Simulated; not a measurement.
A run. Input:

Input:
```yaml
crystal:
  lattice:
    - [3.3240508928, 0.0, 0.0]
    - [-1.6620254464, 2.8787125166, 0.0]
    - [0.0, 0.0, 36.0]
  periodic: [true, true, false]
  atoms:
    - { symbol: F, position: [0.3333333333, 0.6666666667, 0.4328656894] }
    - { symbol: Sc, position: [0.6666666667, 0.3333333333, 0.4660150966] }
    - { symbol: N, position: [0.0, 0.0, 0.5] }
    - { symbol: Sc, position: [0.3333333333, 0.6666666667, 0.5339849034] }
    - { symbol: F, position: [0.6666666667, 0.3333333333, 0.5671343106] }
kpoints:
  mp_grid: { grid: [24, 24, 1] }
basis: { xc_grid: 2 }
hamiltonian:
  xc: pbe
  pseudopotentials: { kind: paw }
scf:
  occupations: { method: gaussian, width: 0.05 }
relax:
  f_tol: 0.005
  max_steps: 150
output:
  eigenvalues: true
  stress: true
  write_potential: true
  volumetric_format: []
```

Output (shortened):

```
WARN output.stress: scf.convergence.dr2_threshold = 2.5e-8 eV (the default of a walk held to its f_tol) is looser than the 5e-10 eV advised for a printed …
Pseudopotential: F, paw, valence charge 7
Pseudopotential: Sc, paw, valence charge 11
Pseudopotential: N, paw, valence charge 5
Functional definition: PBE
Crystal: 5 atoms, lattice volume = 344.484 Å³
Basis set: ecut = 420 eV, 6841 PW (Γ), exchange–correlation on 48×48×486 points (8 copies of the dense FFT grid, shifted against one another)
Bands: 26, of which v1, the nominal top of the filled ones, is band 21 counted from 1 (20 counted from 0)
Symmetry: 12 space group operations
Space group: P-3m1 (ITA 164), of the structure as read, at distance tolerance 7.0e-5 Å
k-points: 61 of 576
SCF iter   1: F=—  HF=-6280.979144 eV  |F-HF|=—  |Δ(HF+E_count)|=         —  Δρ=2.33e-3  dr2=1.87e-2  ethr=1.77e-3  ⟨swp⟩=9.2  Hψ=9258  notcnv=0
preconditioner: auto → LDOS
SCF iter   2: F=—  HF=-6280.984902 eV  |F-HF|=—  |Δ(HF+E_count)|=   5.76e-3  Δρ=3.26e-3  dr2=3.60e-2  ethr=4.57e-5  ⟨swp⟩=3.3  Hψ=4228  notcnv=0  defer=68
SCF iter   3: F=—  HF=-6280.977841 eV  |F-HF|=—  |Δ(HF+E_count)|=   7.06e-3  Δρ=7.76e-4  dr2=2.32e-3  ethr=4.57e-5  ⟨swp⟩=2.1  Hψ=2480  notcnv=0  defer=68
SCF iter   4: F=—  HF=-6280.977419 eV  |F-HF|=—  |Δ(HF+E_count)|=   4.22e-4  Δρ=2.17e-4  dr2=1.03e-4  ethr=5.65e-6  ⟨swp⟩=3.0  Hψ=2961  notcnv=0  defer=64
SCF iter   5: F=—  HF=-6280.977508 eV  |F-HF|=—  |Δ(HF+E_count)|=   8.91e-5  Δρ=3.69e-5  dr2=3.87e-6  ethr=2.50e-7  ⟨swp⟩=3.4  Hψ=3121  notcnv=0  defer=64
iter 6 did not close the SCF: its close was put off until two iterations running show no level that it waits for move by more than its bar …
SCF iter   6: F=-6280.977511 eV  HF=-6280.977511 eV  |F-HF|=2.01e-7  |Δ(HF+E_count)|=   3.07e-6  Δρ=1.11e-5  dr2=3.33e-7  ethr=1.52e-9  ⟨swp⟩=24.6  Hψ=18477  notcnv=0
SCF iter   7: F=-6280.977512 eV  HF=-6280.977511 eV  |F-HF|=4.81e-8  |Δ(HF+E_count)|=   2.60e-7  Δρ=4.35e-6  dr2=3.80e-8  ethr=8.12e-10  ⟨swp⟩=10.9  Hψ=13800  notcnv=0
SCF 1 converged in 7 iterations: F = -6280.977512 eV  dr2 = 3.80e-8
relax step   1: F+E_penalty+E_count = -6280.97751154 eV  Δ(F+E_penalty+E_count) = +0.000e0 eV  max|allowed force component| = 3.955e-1 eV/Å  Δτ_max = 0.0000 Å  (7 SCF iters, dr2 threshold 6.25e-7 eV, accepted)
Crystal: 5 atoms, lattice volume = 344.484 Å³
iter 1 solved again at ethr=1.78e-4 eV; its pass at ethr=3.10e-3 eV (dr2=7.28e-2 eV) is discarded
SCF iter   1: F=—  HF=-6281.007473 eV  |F-HF|=—  |Δ(HF+E_count)|=         —  Δρ=4.40e-3  dr2=7.35e-2  ethr=1.78e-4  ⟨swp⟩=3.0  Hψ=6961  notcnv=0  defer=70
preconditioner: auto → LDOS
SCF iter   2: F=—  HF=-6281.001529 eV  |F-HF|=—  |Δ(HF+E_count)|=   5.94e-3  Δρ=4.45e-3  dr2=6.93e-2  ethr=1.78e-4  ⟨swp⟩=4.3  Hψ=3563  notcnv=0  defer=72
SCF iter   3: F=—  HF=-6280.986460 eV  |F-HF|=—  |Δ(HF+E_count)|=   1.51e-2  Δρ=1.42e-3  dr2=7.68e-3  ethr=1.69e-4  ⟨swp⟩=2.5  Hψ=3126  notcnv=0  defer=68
SCF iter   4: F=—  HF=-6280.985169 eV  |F-HF|=—  |Δ(HF+E_count)|=   1.29e-3  Δρ=2.57e-4  dr2=1.29e-4  ethr=1.87e-5  ⟨swp⟩=2.9  Hψ=2676  notcnv=0  defer=68
SCF iter   5: F=—  HF=-6280.985227 eV  |F-HF|=—  |Δ(HF+E_count)|=   5.78e-5  Δρ=6.97e-5  dr2=1.34e-5  ethr=3.15e-7  ⟨swp⟩=3.2  Hψ=3152  notcnv=0  defer=68
iter 6 did not close the SCF: its close was put off until two iterations running show no level that it waits for move by more than its bar …
SCF iter   6: F=-6280.985249 eV  HF=-6280.985245 eV  |F-HF|=3.59e-6  |Δ(HF+E_count)|=   1.81e-5  Δρ=1.99e-5  dr2=1.14e-6  ethr=2.38e-8  ⟨swp⟩=26.6  Hψ=19625  notcnv=0
SCF iter   7: F=-6280.985249 eV  HF=-6280.985249 eV  |F-HF|=3.36e-7  |Δ(HF+E_count)|=   3.56e-6  Δρ=5.22e-6  dr2=7.24e-8  ethr=2.78e-9  ⟨swp⟩=13.2  Hψ=14907  notcnv=0
SCF 2 converged in 7 iterations: F = -6280.985249 eV  dr2 = 7.24e-8
relax step   2: F+E_penalty+E_count = -6280.98524918 eV  Δ(F+E_penalty+E_count) = -7.738e-3 eV  max|allowed force component| = 5.275e-1 eV/Å  Δτ_max = 0.1089 Å  (7 SCF iters, dr2 threshold 9.77e-6 eV, accepted)
Crystal: 5 atoms, lattice volume = 344.484 Å³
SCF iter   1: F=—  HF=-6281.009035 eV  |F-HF|=—  |Δ(HF+E_count)|=         —  Δρ=1.88e-3  dr2=1.17e-2  ethr=3.15e-4  ⟨swp⟩=3.9  Hψ=4092  notcnv=0  defer=67
preconditioner: auto → LDOS
SCF iter   2: F=—  HF=-6281.009288 eV  |F-HF|=—  |Δ(HF+E_count)|=   2.54e-4  Δρ=2.08e-3  dr2=1.63e-2  ethr=2.85e-5  ⟨swp⟩=3.2  Hψ=3828  notcnv=0  defer=68
SCF iter   3: F=—  HF=-6281.006396 eV  |F-HF|=—  |Δ(HF+E_count)|=   2.89e-3  Δρ=8.31e-4  dr2=2.68e-3  ethr=2.85e-5  ⟨swp⟩=2.7  Hψ=2459  notcnv=0  defer=68
SCF iter   4: F=—  HF=-6281.005880 eV  |F-HF|=—  |Δ(HF+E_count)|=   5.17e-4  Δρ=1.44e-4  dr2=6.98e-5  ethr=6.53e-6  ⟨swp⟩=3.0  Hψ=2531  notcnv=0  defer=68
SCF iter   5: F=-6281.005876 eV  HF=-6281.005878 eV  |F-HF|=1.79e-6  |Δ(HF+E_count)|=   2.25e-6  Δρ=3.66e-5  dr2=3.41e-6  ethr=4.24e-8  ⟨swp⟩=26.4  Hψ=21495  notcnv=0
SCF 3 converged in 5 iterations: F = -6281.005876 eV  dr2 = 3.41e-6
relax step   3: F+E_penalty+E_count = -6281.00587571 eV  Δ(F+E_penalty+E_count) = -2.063e-2 eV  max|allowed force component| = 4.715e-2 eV/Å  Δτ_max = 0.0408 Å  (5 SCF iters, dr2 threshold 1.74e-5 eV, accepted)
Crystal: 5 atoms, lattice volume = 344.484 Å³
SCF iter   1: F=—  HF=-6281.006016 eV  |F-HF|=—  |Δ(HF+E_count)|=         —  Δρ=8.75e-5  dr2=3.33e-5  ethr=3.03e-7  ⟨swp⟩=2.5  Hψ=3362  notcnv=0
preconditioner: auto → LDOS
SCF iter   2: F=—  HF=-6281.005979 eV  |F-HF|=—  |Δ(HF+E_count)|=   3.73e-5  Δρ=1.27e-4  dr2=5.07e-5  ethr=8.13e-8  ⟨swp⟩=3.0  Hψ=3496  notcnv=0
SCF iter   3: F=—  HF=-6281.005968 eV  |F-HF|=—  |Δ(HF+E_count)|=   1.06e-5  Δρ=3.65e-5  dr2=5.32e-6  ethr=8.13e-8  ⟨swp⟩=2.1  Hψ=2171  notcnv=0
SCF iter   4: F=—  HF=-6281.005968 eV  |F-HF|=—  |Δ(HF+E_count)|=   1.87e-7  Δρ=1.15e-5  dr2=2.77e-7  ethr=1.30e-8  ⟨swp⟩=3.0  Hψ=2556  notcnv=0
SCF iter   5: F=-6281.005968 eV  HF=-6281.005968 eV  |F-HF|=5.43e-8  |Δ(HF+E_count)|=   1.61e-7  Δρ=2.13e-6  dr2=9.64e-9  ethr=3.39e-10  ⟨swp⟩=18.7  Hψ=15851  notcnv=0
SCF 4 converged in 5 iterations: F = -6281.005968 eV  dr2 = 9.64e-9
relax step   4: F+E_penalty+E_count = -6281.00596838 eV  Δ(F+E_penalty+E_count) = -9.266e-5 eV  max|allowed force component| = 3.768e-3 eV/Å  Δτ_max = 0.0016 Å  (5 SCF iters, dr2 threshold 1.39e-7 eV, accepted)
Crystal: 5 atoms, lattice volume = 344.484 Å³
iter 1 solved again at ethr=2.24e-11 eV; its pass at ethr=3.10e-3 eV (dr2=9.18e-9 eV) is discarded
SCF iter   1: F=—  HF=-6281.006006 eV  |F-HF|=—  |Δ(HF+E_count)|=         —  Δρ=2.06e-6  dr2=9.16e-9  ethr=2.24e-11  ⟨swp⟩=1.0  Hψ=4636  notcnv=0
preconditioner: auto → LDOS
SCF iter   2: F=-6281.005968 eV  HF=-6281.005968 eV  |F-HF|=4.39e-9  |Δ(HF+E_count)|=   3.81e-5  Δρ=1.86e-6  dr2=8.96e-9  ethr=2.23e-11  ⟨swp⟩=13.4  Hψ=13910  notcnv=0
SCF 5 converged in 2 iterations: F = -6281.005968 eV  dr2 = 8.96e-9
relax step   5: F+E_penalty+E_count = -6281.00596837 eV  Δ(F+E_penalty+E_count) = +1.059e-9 eV  max|allowed force component| = 3.708e-3 eV/Å  Δτ_max = 0.0000 Å  (2 SCF iters, accepted)
WARN: The output density's exchange-correlation potential varies sharply where the density is thin …
the relaxation is at rest under the 12 symmetry operations that the run kept from its start: a minimum is not shown …
SCF converged after 2 iterations
Stability not checked: this state was not tested for a lower state beside it, because too few of the mixer's solves of this state at the end of the SCF gave a …
Free energy (F): -6281.005968 eV
Harris-Foulkes:  -6281.005968 eV  (|F-HF|=4.39e-9)
Internal energy: -6281.003887 eV  (E = F + TS)
E sigma→0 (E₀):  -6281.004928 eV
Entropy (-TS):   -0.002081 eV (-0.416 meV/atom)
Fermi energy:    -3.580098 eV
--- Per-component energies (eV) ---
  E_band       = -939.880998
  E_kinetic    = 1067.454229
  E_local      = -114995.325846  (includes V_loc(G=0)·N_el)
  E_nonlocal   = 353.729548
  E_hartree    = 56779.140411
  E_xc         = -431.267801
  E_vxc        = -543.109953  (∫ρ·V_xc dr)
  E_paw        = -2437.583638  (= ΣΔE_a)
  E_vpaw       = -380.916388  (= ΣTr[D̂ρ^β])
  E_aug_tail   = 0.004178  (compensation charges beyond the density's cutoff)
  E_ewald      = 53382.845032
  E_smearing   = -0.002081  (= −TS)
  E_closure    = 0.000000  (closes the sum)
  Σ components = -6281.005968   (vs F -6281.005968, Δ=0.00e0)
  [band-id]    e_kinetic+e_local+e_nonlocal+2·e_hartree+e_vxc+e_vpaw+e_augmentation_tail = -939.883410   (vs E_band -939.880998, Δ=-2.41e-3)
--- Forces (eV/Å), atoms counted from 1 ---
  atom   1  F      0.00000000     0.00000000     0.00314602
  atom   2  Sc     0.00000000     0.00000000    -0.00370783
  atom   3  N      0.00000000     0.00000000     0.00000000
  atom   4  Sc     0.00000000     0.00000000     0.00370783
  atom   5  F      0.00000000     0.00000000    -0.00314602
  max |Σ_I F_I| component: 8.67e-19 eV/Å
--- 2D stress c σ (N/m, compression-positive) ---
       -7.136202       0.000000       0.000000
        0.000000      -7.136202       0.000000
        0.000000       0.000000       0.000000
  P = ½ c Tr σ = -7.1362 N/m
--- Band table (eV; the first three rows and the last of 61) ---
  k-point 0: bands = ["-54.0034", "-53.9374", "-32.9685", "-32.6233", "-32.4920", "-32.4920", "-32.4410", "-32.4410", "-28.9615", "-28.9156", "-18.4407", "-11.1774", "-10.6921", "-10.6921", "-10.6080", "-10.5744", "-10.5744", "-7.8245", "-7.1812", "-7.1812", …
  k-point 1: bands = ["-54.0025", "-53.9370", "-32.9646", "-32.6301", "-32.4941", "-32.4922", "-32.4500", "-32.4414", "-28.9575", "-28.9134", "-18.4344", "-11.1637", "-10.7306", "-10.6900", "-10.5938", "-10.5749", "-10.5736", "-7.8126", "-7.2257", "-7.1911", …
  k-point 2: bands = ["-53.9998", "-53.9359", "-32.9530", "-32.6501", "-32.5001", "-32.4944", "-32.4742", "-32.4427", "-28.9461", "-28.9070", "-18.4156", "-11.1244", "-10.7892", "-10.6839", "-10.6471", "-10.5764", "-10.5294", "-7.7815", "-7.3482", "-7.2189", …
  k-point 60: bands = ["-53.9267", "-53.9267", "-32.8987", "-32.8987", "-32.7938", "-32.6115", "-32.5643", "-32.5643", "-28.7850", "-28.7850", "-17.9631", "-11.1170", "-11.1149", "-10.8657", "-10.8657", "-10.4935", "-10.4935", "-8.2937", "-8.2937", "-7.6364", …
  ° read free of the cell's end (the report's vacuum.weakly_bound_levels)
--- Relaxed structure (5 steps of the walk, 5 accepted, 0 SCFs on fresh bases) ---
  F+E_penalty+E_count = -6281.00596837 eV   max|allowed force component| = 3.708e-3 eV/Å
  cell:  # Å, volume = 344.4835 Å³
    - [3.324050892778555, 0.0, 0.0]
    - [-1.6620254463892774, 2.8787125166185716, 0.0]
    - [0.0, 0.0, 36.0]
  atoms:
    - { symbol: F, position: [0.33333333333333337, 0.6666666666666667, 0.43476700339835145] }
    - { symbol: Sc, position: [0.6666666666666667, 0.33333333333333337, 0.46664694462720285] }
    - { symbol: N, position: [0.0, 0.0, 0.5] }
    - { symbol: Sc, position: [0.33333333333333337, 0.6666666666666667, 0.5333530553727973] }
    - { symbol: F, position: [0.6666666666666667, 0.33333333333333337, 0.5652329966016485] }
```

Cost: roughly 110 core-seconds on shared cores.

This run is a variant of the relaxed cell: strain +4 % along x, +4 % along y, atoms relaxed.

The layer was typed in or built on a layer type; whether it exists free-standing was not checked. The strained cell keeps its size and symmetry.

Potentials: the later of the program's two PAW sets.

The program is a plane-wave DFT code.
